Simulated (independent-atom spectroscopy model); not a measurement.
# X-ray reflectivity of Fe / SiO₂

Model calculation of the specular X-ray reflectivity by Parratt recursion with Névot-Croce roughness and Henke factors; no beam divergence or background; θ is the grazing angle of incidence, not 2θ. Photon energy 17479.3 eV; layers from the top.

```
layer  density (g/cm³)  thickness (nm)  roughness of its top (nm)
   Fe              7.4            2.86                       0.52
 SiO₂              2.2       substrate                       0.29
```

(θ (°), log₁₀ R): (0.100, -0.12), (0.150, -0.77), (0.200, -1.10), (0.250, -1.39), (0.300, -1.65), (0.350, -1.92), (0.400, -2.19), (0.450, -2.47), (0.500, -2.79), (0.550, -3.15), (0.600, -3.58), (0.650, -4.15), (0.700, -5.10), (0.750, -5.71), (0.800, -4.84), (0.850, -4.56), (0.900, -4.47), (0.950, -4.46), (1.000, -4.52), (1.050, -4.62), (1.100, -4.76), (1.150, -4.94), (1.200, -5.15), (1.250, -5.39), (1.300, -5.64), (1.350, -5.87), (1.400, -6.04), (1.450, -6.13), (1.500, -6.17), (1.550, -6.20), (1.600, -6.25), (1.650, -6.31), (1.700, -6.39), (1.750, -6.50), (1.800, -6.62), (1.850, -6.75), (1.900, -6.88), (1.950, -7.02), (2.000, -7.15), (2.050, -7.27)

The reflectivity stays below one half from 0.15° on. Away from its ends the grid shows 1 minimum deeper than 0.02 in log₁₀ R, and log₁₀ R is -7.3 at 2.05°.
